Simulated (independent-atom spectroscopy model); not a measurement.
## X-ray reflectivity of IrO₂ / SrTiO₃

Simulated: specular X-ray reflectivity by Parratt recursion with Névot-Croce roughness and Henke factors; no beam divergence or background; θ is the grazing angle of incidence, not 2θ. Photon energy 8047.8 eV; layers from the top.

| layer | density (g/cm³) | thickness (nm) | roughness of its top (nm) |
| --- | --- | --- | --- |
| IrO₂ | 11.45 | 18.7 | 0.29 |
| SrTiO₃ | 5.12 | substrate | 0.78 |

(θ (°), log₁₀ R): (0.100, -0.02), (0.150, -0.02), (0.200, -0.03), (0.250, -0.05), (0.300, -0.06), (0.350, -0.09), (0.400, -0.15), (0.450, -0.40), (0.500, -1.19), (0.550, -1.04), (0.600, -1.41), (0.650, -2.00), (0.700, -1.72), (0.750, -1.79), (0.800, -2.25), (0.850, -2.52), (0.900, -2.27), (0.950, -2.32), (1.000, -2.67), (1.050, -2.96), (1.100, -2.77), (1.150, -2.73), (1.200, -2.95), (1.250, -3.26), (1.300, -3.22), (1.350, -3.12), (1.400, -3.22), (1.450, -3.47), (1.500, -3.58), (1.550, -3.50), (1.600, -3.51), (1.650, -3.66), (1.700, -3.83), (1.750, -3.84), (1.800, -3.81), (1.850, -3.88), (1.900, -4.02), (1.950, -4.11), (2.000, -4.11), (2.050, -4.13)

The reflectivity stays below one half from 0.45° on. Away from its ends the grid shows 7 minima deeper than 0.02 in log₁₀ R, and log₁₀ R is -4.1 at 2.05°.
